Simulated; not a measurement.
A plane-wave DFT run (scalar-relativistic PAW potentials unless the input names others): input and command.

```yaml
crystal:
  lattice:
    - [0.0, 3.476753447, 3.476753447]
    - [3.476753447, 0.0, 3.476753447]
    - [3.476753447, 3.476753447, 0.0]
  atoms:
    - { symbol: K, position: [0.0, 0.0, 0.0] }
    - { symbol: Si, position: [0.25, 0.25, 0.25] }
    - { symbol: Si, position: [0.75, 0.75, 0.75] }
basis:
  ecutwfc: 420
kpoints:
  mp_grid: { grid: [12, 12, 12] }
hamiltonian:
  xc: pbe
scf:
  occupations: { method: gaussian, width: 0.1 }
  max_iter: 75
output:
  forces: true
  eigenvalues: true
  STRESS: true
```

```bash
dft run input.yaml --threads 1 --pin off --max-ram 2560MiB --backend cpu --events-out ev --progress --plain --runs-dir out
```

Problem. What will the program do with this input?

Solution. The program refuses it, because of a misspelt key (the key output.stress typed as STRESS). With the key spelt rightly it is accepted.

Abridged log:
```
Error: YAML parse error: error: line 22 column 3: unknown field `STRESS`, expected one of write_density, write_potential, write_potential_components, volumetric_format, write_bands, fatbands, populations, hubbard, elf, band_densities, bader, dos, optics, efg, charged_corrections, wannier, polarization, topological_invariants, transmission, current_voltage, crpa, pair_interaction, rpa_energy, embedding, core_levels, xc_energy_on_converged_density, boltztrap, local_orbitals, orbitals, eigenstates, states_by_energy, atomic_orbital_hamiltonian, active_space, given_orbital_levels, support_matrices, ...
  --> <input>:22:3
   |
20 |   forces: true
21 |   eigenvalues: true
22 |   STRESS: true
   |   ^ unknown field `STRESS`, expected one of write_density, write_potential, write_potential_components, volumetric_format, write_bands, fatbands, populations, hubbard, elf, band_densities, bader, dos, optics, efg, charged_corrections, wannier, polarization, topological_invariants, transmission, current_voltage, crpa, pair_interaction, rpa_energy, embedding, core_levels, xc_energy_on_converged_density, boltztrap, local_orbitals, orbitals, eigenstates, states_by_energy, atomic_orbital_hamiltonian, active_space, given_orbital_levels, support_matrices, forces, stress, cutoff_correction, eigen ...
```